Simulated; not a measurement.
Question: CdTe (rock salt, Fm-3m) is relaxed with r²SCAN in a plane-wave PAW code. What lattice parameters of the conventional cell result?

Answer: a = 6.085 Å.

Question: Is it a metal or does it have a gap at this level?

Answer: No gap at this level.

This is a known high-pressure phase of the composition, computed here at zero pressure and temperature. The cell was relaxed with r²SCAN under the symmetry of its start; of distortions, only those at the zone centre were tested. Spin–orbit coupling is left out wherever it is not named.

Potentials: the earlier of the program's two PAW sets.
